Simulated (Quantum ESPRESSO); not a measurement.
**Hf(BH4)4 (changed cell): field gradients at the nuclei**

```yaml
crystal:
  lattice:
    - [6.01263, 0.00000, 0.00000]
    - [0.00000, 6.01263, 0.00000]
    - [0.00000, 0.00000, 5.92289]
  atoms:
    - { symbol: Hf, position: [0.00000, 0.00000, 0.00000] }
    - { symbol: B, position: [0.22013, 0.77987, 0.77858] }
    - { symbol: B, position: [0.77987, 0.77987, 0.22142] }
    - { symbol: B, position: [0.77987, 0.22013, 0.77858] }
    - { symbol: B, position: [0.22013, 0.22013, 0.22142] }
    - { symbol: H, position: [0.75023, 0.75023, 0.01489] }
    - { symbol: H, position: [0.75023, 0.24977, 0.98511] }
    - { symbol: H, position: [0.24977, 0.24977, 0.01489] }
    - { symbol: H, position: [0.24977, 0.75023, 0.98511] }
    - { symbol: H, position: [0.01699, 0.74943, 0.74746] }
    - { symbol: H, position: [0.98301, 0.74943, 0.25254] }
    - { symbol: H, position: [0.01699, 0.25057, 0.25254] }
    - { symbol: H, position: [0.98301, 0.25057, 0.74746] }
    - { symbol: H, position: [0.74943, 0.01699, 0.74746] }
    - { symbol: H, position: [0.25057, 0.98301, 0.74746] }
    - { symbol: H, position: [0.25057, 0.01699, 0.25254] }
    - { symbol: H, position: [0.74943, 0.98301, 0.25254] }
    - { symbol: H, position: [0.33503, 0.33503, 0.33670] }
    - { symbol: H, position: [0.33503, 0.66497, 0.66330] }
    - { symbol: H, position: [0.66497, 0.66497, 0.33670] }
    - { symbol: H, position: [0.66497, 0.33503, 0.66330] }
```
The cell was made here from a computed Materials Project entry: strained by -1 % along the cube axis and by +0.5 % across it, atoms relaxed (PBE without dispersion, pw.x of a modified build of Quantum ESPRESSO, symmetry kept). The parent is Hf(BH4)4 in P-43m; whether this form has been observed was not checked. Stability against distortions was not tested. The run has no spin polarisation.

Principal values are ordered |Vxx| ≤ |Vyy| ≤ |Vzz|, η = (Vxx − Vyy)/Vzz, and C_Q = eQVzz/h is given by its size. Cores are frozen. Against all-electron runs on small test molecules, this scheme's |Vzz| missed by +19 % on B, −3 to +1 % on H. Hf had no test against all-electron runs. Spin–orbit coupling is left out, a limit on Hf.

Quadrupole moments taken as inputs (sizes, barn, from the tables of PySCF and pymatgen): ¹⁷⁷Hf 3.37, ¹¹B 0.0406, ²H 0.00286.

Task: What do the calculations give at each independent site (field gradients by a PBE PAW density (pw.x of Quantum ESPRESSO, JTH datasets) with the all-electron reconstruction of Petrilli and co-workers, 30 Ha, k-mesh 4×4×4 through Γ)?

Result: 
```json
[
 {"site": "Hf (atom 1)", "site symmetry": "-42m", "Vzz (a.u.)": "0.052", "η_Q": "0.00", "∣C_Q∣ (MHz)": "41.2 (¹⁷⁷Hf)"},
 {"site": "B (atoms 2, 3, 4, 5)", "site symmetry": "m", "Vzz (a.u.)": "-0.155", "η_Q": "0.00", "∣C_Q∣ (MHz)": "1.48 (¹¹B)"},
 {"site": "H1 (atoms 6, 7, 8, 9)", "site symmetry": "m", "Vzz (a.u.)": "0.148", "η_Q": "0.31", "∣C_Q∣ (MHz)": "0.099 (²H)"},
 {"site": "H2 (atoms 10, 11, 12, 13, 14, 15, …)", "site symmetry": "1", "Vzz (a.u.)": "0.148", "η_Q": "0.31", "∣C_Q∣ (MHz)": "0.100 (²H)"},
 {"site": "H3 (atoms 18, 19, 20, 21)", "site symmetry": "m", "Vzz (a.u.)": "0.203", "η_Q": "0.00", "∣C_Q∣ (MHz)": "0.14 (²H)"}
]
```
